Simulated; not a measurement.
A run. Input:

Input:
```yaml
crystal:
  lattice:
    - [2.822945319, 1.6298282399, 8.5529124856]
    - [-2.822945319, 1.6298282399, 8.5529124856]
    - [0.0, -3.2596564797, 8.5529124856]
  atoms:
    - { symbol: Ta, position: [0.6280057864, 0.6280057864, 0.6280057864] }
    - { symbol: Ta, position: [0.3719942136, 0.3719942136, 0.3719942136] }
    - { symbol: Mo, position: [0.8870860829, 0.8870860829, 0.8870860829] }
    - { symbol: Mo, position: [0.1129139171, 0.1129139171, 0.1129139171] }
    - { symbol: O, position: [0.7458272587, 0.260587267, 0.260587267] }
    - { symbol: O, position: [0.2541727413, 0.739412733, 0.739412733] }
    - { symbol: O, position: [0.260587267, 0.7458272587, 0.260587267] }
    - { symbol: O, position: [0.739412733, 0.2541727413, 0.739412733] }
    - { symbol: O, position: [0.260587267, 0.260587267, 0.7458272587] }
    - { symbol: O, position: [0.739412733, 0.739412733, 0.2541727413] }
    - { symbol: O, position: [0.8208610994, 0.8208610994, 0.8208610994] }
    - { symbol: O, position: [0.1791389006, 0.1791389006, 0.1791389006] }
    - { symbol: O, position: [0.5, 0.5, 0.0] }
    - { symbol: O, position: [0.0, 0.5, 0.5] }
    - { symbol: O, position: [0.5, 0.0, 0.5] }
kpoints:
  mp_grid: { grid: [6, 6, 6] }
hamiltonian:
  xc: r2scan
  pseudopotentials: { kind: paw }
scf:
  occupations: { method: gaussian, width: 0.01 }
relax:
  f_tol: 0.01
  max_steps: 60
  cell: { stress_tol: 0.015 }
output: { eigenvalues: true }
```

Output (shortened):

```
basis.fft_grid_basis auto: the FFT boxes are laid along the combinations [[1, 0, -1], [0, 1, -1], [0, 0, 1]] of the cell's own vectors, 5.646, 5.646 and 9.153 …
Pseudopotential: Ta, paw, valence charge 13
Pseudopotential: Mo, paw, valence charge 14
Pseudopotential: O, paw, valence charge 6
Functional definition: r2SCAN
Crystal: 15 atoms, lattice volume = 236.107 Å³
Basis set: ecut = 500 eV, 5989 PW (Γ), FFT grids on a1−a3, a2−a3, a3, exchange–correlation on 180×180×288 points (64 copies of the dense FFT grid, shifted against one another)
Bands: 75, of which v1, the nominal top of the filled ones, is band 60 counted from 1 (59 counted from 0)
Symmetry: 12 space group operations
Space group: R-3m (ITA 166), of the structure as read, at distance tolerance 6.2e-5 Å
k-points: 32 of 216
SCF 1 converged in 10 iterations: F = -36088.011729 eV  dr2 = 2.84e-8
relax step   1: F+E_penalty+E_count = -36088.01172866 eV  Δ(F+E_penalty+E_count) = +0.000e0 eV  max|allowed force component| = 4.560e-3 eV/Å  Δτ_max = 0.0000 Å  P = +0.009 GPa  Ω = 236.107 Å³  (10 SCF iters, dr2 threshold 1.00e-7 eV, accepted)
Crystal: 15 atoms, lattice volume = 235.927 Å³
SCF 2 converged in 9 iterations: F = -36088.011816 eV  dr2 = 3.47e-10
relax step   2: F+E_penalty+E_count = -36088.01181624 eV  Δ(F+E_penalty+E_count) = -8.758e-5 eV  max|allowed force component| = 1.200e-2 eV/Å  Δτ_max = 0.0039 Å  P = -0.007 GPa  Ω = 235.927 Å³  energy of the carried Pulay correction = +8.576e-5 eV  (9 SCF …
Crystal: 15 atoms, lattice volume = 236.019 Å³
SCF 3 converged in 7 iterations: F = -36088.011785 eV  dr2 = 8.05e-9
relax step   3: F+E_penalty+E_count = -36088.01178456 eV  Δ(F+E_penalty+E_count) = +3.168e-5 eV  max|allowed force component| = 1.562e-3 eV/Å  Δτ_max = 0.0019 Å  P = +0.001 GPa  Ω = 236.019 Å³  energy of the carried Pulay correction = +4.206e-5 eV  (7 SCF …
Crystal: 15 atoms, lattice volume = 236.019 Å³
SCF 4 converged in 7 iterations: F = -36088.011754 eV  dr2 = 4.39e-12
relax step   4: F+E_penalty+E_count = -36088.01175394 eV  Δ(F+E_penalty+E_count) = +3.062e-5 eV  max|allowed force component| = 1.614e-3 eV/Å  Δτ_max = 0.0000 Å  P = +0.001 GPa  Ω = 236.019 Å³  stress off target by 4.26e-3 GPa  SCF on the basis re-selected at …
SCF converged after 7 iterations
Free energy (F): -36088.011754 eV
Harris-Foulkes:  -36088.011754 eV  (|F-HF|=1.46e-11)
Internal energy: -36088.011754 eV  (E = F + TS)
E sigma→0 (E₀):  -36088.011754 eV
Fermi energy:    5.224829 eV
--- Per-component energies (eV) ---
  E_band       = -1487.137993
  E_kinetic    = 3528.109173
  E_local      = -10959.436096  (includes V_loc(G=0)·N_el)
  E_nonlocal   = 829.736356
  E_hartree    = 4009.629713
  E_xc         = -1561.741847
  E_vxc        = -2105.323680  (∫ρ·V_xc dr)
  E_paw        = -25037.499822  (= ΣΔE_a)
  E_vpaw       = -932.546321  (= ΣTr[D̂ρ^β])
  E_aug_tail   = 0.011405  (compensation charges beyond the density's cutoff)
  E_vtau       = 133.051745  (kinetic-family band-sum trace: ∫τ·v_τ [+ j·A + Jᵃ·Aᵃ] dr)
  E_ewald      = -6894.514319
  E_core_change = -2.306318  (= ΣΔE_core)
  E_smearing   =  0.000000  (= −TS)
  E_closure    = 0.000000  (closes the sum)
  Σ components = -36088.011754   (vs F -36088.011754, Δ=0.00e0)
--- Forces (eV/Å), atoms counted from 1 ---
  atom   1  Ta     0.00000000     0.00000000     0.00057937
  atom   2  Ta     0.00000000     0.00000000    -0.00057937
  atom   3  Mo     0.00000000     0.00000000     0.00161399
  atom   4  Mo     0.00000000     0.00000000    -0.00161399
  atom   5  O      0.00110226     0.00063639     0.00023419
  atom   6  O     -0.00110226    -0.00063639    -0.00023419
  atom   7  O     -0.00110226     0.00063639     0.00023419
  atom   8  O      0.00110226    -0.00063639    -0.00023419
  atom   9  O      0.00000000    -0.00127278     0.00023419
  atom  10  O      0.00000000     0.00127278    -0.00023419
  atom  11  O      0.00000000     0.00000000    -0.00135317
  atom  12  O      0.00000000     0.00000000     0.00135317
  atom  13  O      0.00000000     0.00000000     0.00000000
  atom  14  O      0.00000000     0.00000000     0.00000000
  atom  15  O      0.00000000     0.00000000     0.00000000
  max |Σ_I F_I| component: 3.47e-18 eV/Å
--- Stress (GPa, compression-positive) ---
       -0.001162       0.000000       0.000000
        0.000000      -0.001162       0.000000
        0.000000       0.000000       0.004264
  P = ⅓ Tr σ = 0.0006 GPa (0.006 kbar)
--- Band table (eV; the first three rows and the last of 32) ---
  k-point 0: bands = ["-65.3728", "-65.3715", "-59.0434", "-59.0431", "-32.7112", "-32.7066", "-32.5693", "-32.5693", "-32.5674", "-32.5674", "-31.2973", "-31.2973", "-31.2743", "-31.2141", "-31.2126", "-31.2126", "-14.5744", "-14.0861", "-13.9300", …
  k-point 1: bands = ["-65.3728", "-65.3716", "-59.0434", "-59.0432", "-32.7110", "-32.7069", "-32.5694", "-32.5694", "-32.5677", "-32.5675", "-31.2981", "-31.2976", "-31.2765", "-31.2128", "-31.2117", "-31.2112", "-14.5155", "-14.1575", "-13.9277", …
  k-point 2: bands = ["-65.3726", "-65.3718", "-59.0434", "-59.0432", "-32.7104", "-32.7077", "-32.5696", "-32.5694", "-32.5681", "-32.5675", "-31.2997", "-31.2972", "-31.2818", "-31.2110", "-31.2099", "-31.2078", "-14.3930", "-14.1824", "-13.9323", …
  k-point 31: bands = ["-65.3728", "-65.3715", "-59.0434", "-59.0431", "-32.7112", "-32.7066", "-32.5693", "-32.5693", "-32.5675", "-32.5675", "-31.2973", "-31.2973", "-31.2743", "-31.2141", "-31.2126", "-31.2126", "-14.5421", "-14.1584", "-13.9311", …
--- Relaxed structure (3 steps of the walk, 3 accepted, 1 SCFs on fresh bases) ---
  F+E_penalty+E_count = -36088.01175394 eV   max|allowed force component| = 1.614e-3 eV/Å   (the final SCF, on the basis selected at the relaxed cell)
  cell:  # Å, volume = 236.0186 Å³
    - [2.8226934283385794, 1.6296828107077301, 8.551221140820997]
    - [-2.8226934283385794, 1.6296828107077301, 8.551221140820997]
    - [0.0, -3.259365621365469, 8.551221140830524]
  atoms:
    - { symbol: Ta, position: [0.6279831586263271, 0.6279831586263271, 0.6279831586263273] }
    - { symbol: Ta, position: [0.3720168413736728, 0.3720168413736728, 0.3720168413736728] }
    - { symbol: Mo, position: [0.8870230500870349, 0.8870230500870349, 0.887023050087035] }
    - { symbol: Mo, position: [0.11297694991296504, 0.11297694991296504, 0.11297694991296503] }
    - { symbol: O, position: [0.7458778060134249, 0.26063188872909365, 0.2606318887290937] }
    - { symbol: O, position: [0.25412219398657493, 0.7393681112709062, 0.7393681112709063] }
    - { symbol: O, position: [0.26063188872909365, 0.7458778060134249, 0.2606318887290937] }
    - { symbol: O, position: [0.7393681112709062, 0.25412219398657493, 0.7393681112709063] }
    - { symbol: O, position: [0.2606318887290938, 0.2606318887290938, 0.7458778060134252] }
    - { symbol: O, position: [0.7393681112709061, 0.7393681112709061, 0.2541221939865748] }
    - { symbol: O, position: [0.8207839870434944, 0.8207839870434944, 0.8207839870434944] }
    - { symbol: O, position: [0.1792160129565055, 0.1792160129565055, 0.1792160129565055] }
    - { symbol: O, position: [0.5, 0.5, -5.551115123125783e-17] }
    - { symbol: O, position: [0.0, 0.49999999999999994, 0.5] }
    - { symbol: O, position: [0.49999999999999994, 0.0, 0.5] }
```

Cost: around 3 core-minutes (rough) on shared cores.

The first step of the workflow began from a Materials Project structure, measured or hypothetical; the Crystallography Open Database copy checked does not list it. Whether it is the stable phase at ambient conditions was not checked. Symmetry was held in the r²SCAN relaxation; whether a distortion lowers the energy is not shown. The run is not spin-polarised. No Hubbard U is applied. A crystal of weakly bound layers computed without a dispersion correction: the cell and the soft elastic constants depend strongly on that. Scalar-relativistic: spin–orbit coupling is off unless named, which matters more the heavier the elements.

Potentials: the later of the program's two PAW sets.

The program is a plane-wave DFT code.
